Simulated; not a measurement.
CdO:
```xyz
2
Lattice="0.0000 2.3529 2.3529 2.3529 0.0000 2.3529 2.3529 2.3529 0.0000" Properties=species:S:1:pos:R:3 pbc="T T T"
O      0.0000     0.0000     0.0000
Cd     2.3529     2.3529     2.3529
```

Relaxed with r²SCAN.

Problem. Which orbitals make up the states near the band edges at the r²SCAN level (PAW)?

Solution. Top 1 eV of the valence band: O 2p 86 %, Cd 4d 12 %. Bottom 1 eV of the conduction band: Cd 5s 56 %, O 2s 21 %, O 2p 21 %. Projections are on Löwdin-orthogonalised atomic valence shells; empty p or d shells of many metals are not among them.

Problem. Tabulate the density of states.

Solution. States/eV per cell of 2 atoms, in 0.25 eV bins, energy from the valence-band maximum.

| E (eV) | total | Cd 4d | O 2p | Cd 5s |
|---|---|---|---|---|
| -7.85 | 0.02 | 0.02 | 0.00 | 0.00 |
| -7.60 | 1.18 | 0.92 | 0.18 | 0.08 |
| -7.35 | 8.38 | 7.31 | 0.89 | 0.14 |
| -7.10 | 9.09 | 8.25 | 0.77 | 0.04 |
| -6.85 | 4.31 | 3.99 | 0.29 | 0.01 |
| -6.60 | 4.81 | 4.67 | 0.12 | 0.00 |
| -6.35 | 10.75 | 10.57 | 0.10 | 0.00 |
| -6.10 | 1.45 | 1.35 | 0.03 | 0.00 |
| -5.85 | 0.01 | 0.01 | 0.00 | 0.00 |
| -5.60 | 0.00 | 0.00 | 0.00 | 0.00 |
| -5.35 | 0.00 | 0.00 | 0.00 | 0.00 |
| -5.10 | 0.00 | 0.00 | 0.00 | 0.00 |
| -4.85 | 0.00 | 0.00 | 0.00 | 0.00 |
| -4.60 | 0.00 | 0.00 | 0.00 | 0.00 |
| -4.35 | 0.00 | 0.00 | 0.00 | 0.00 |
| -4.10 | 0.09 | 0.00 | 0.08 | 0.00 |
| -3.85 | 0.81 | 0.15 | 0.51 | 0.13 |
| -3.60 | 3.01 | 0.48 | 1.88 | 0.54 |
| -3.35 | 2.71 | 0.39 | 1.68 | 0.51 |
| -3.10 | 0.79 | 0.09 | 0.48 | 0.16 |
| -2.85 | 0.56 | 0.05 | 0.39 | 0.08 |
| -2.60 | 0.95 | 0.07 | 0.77 | 0.06 |
| -2.35 | 1.17 | 0.07 | 1.00 | 0.03 |
| -2.10 | 1.23 | 0.08 | 1.08 | 0.02 |
| -1.85 | 1.49 | 0.11 | 1.29 | 0.03 |
| -1.60 | 1.80 | 0.14 | 1.56 | 0.03 |
| -1.35 | 2.07 | 0.15 | 1.83 | 0.03 |
| -1.10 | 1.72 | 0.16 | 1.48 | 0.02 |
| -0.85 | 1.57 | 0.17 | 1.35 | 0.01 |
| -0.60 | 1.55 | 0.18 | 1.32 | 0.01 |
| -0.35 | 1.51 | 0.19 | 1.29 | 0.00 |
| -0.10 | 0.94 | 0.12 | 0.81 | 0.00 |
| 0.15 | 0.00 | 0.00 | 0.00 | 0.00 |
| 0.40 | 0.00 | 0.00 | 0.00 | 0.00 |
| 0.65 | 0.01 | 0.00 | 0.00 | 0.01 |
| 0.90 | 0.02 | 0.00 | 0.00 | 0.01 |
| 1.15 | 0.02 | 0.00 | 0.01 | 0.01 |
| 1.40 | 0.03 | 0.00 | 0.01 | 0.02 |
| 1.65 | 0.04 | 0.00 | 0.01 | 0.02 |
| 1.90 | 0.05 | 0.00 | 0.02 | 0.03 |
| 2.15 | 0.06 | 0.00 | 0.02 | 0.03 |
| 2.40 | 0.07 | 0.00 | 0.03 | 0.04 |
| 2.65 | 0.09 | 0.00 | 0.03 | 0.04 |
| 2.90 | 0.10 | 0.00 | 0.04 | 0.05 |
| 3.15 | 0.12 | 0.00 | 0.04 | 0.06 |
| 3.40 | 0.14 | 0.00 | 0.05 | 0.07 |
| 3.65 | 0.17 | 0.00 | 0.06 | 0.09 |
| 3.90 | 0.19 | 0.00 | 0.06 | 0.10 |
| 4.15 | 0.23 | 0.00 | 0.07 | 0.12 |
| 4.40 | 0.27 | 0.00 | 0.08 | 0.14 |
| 4.65 | 0.36 | 0.00 | 0.09 | 0.20 |
| 4.90 | 0.60 | 0.00 | 0.12 | 0.38 |

Space group Fm-3m (rock salt). The cell was relaxed with r²SCAN under the symmetry of its start; phonons on a q-mesh show no instability. The volume moved by 20 % from the start of the relaxation. Scalar-relativistic: spin–orbit coupling is off unless named, which matters more the heavier the elements.

Potentials: the later of the program's two PAW sets.
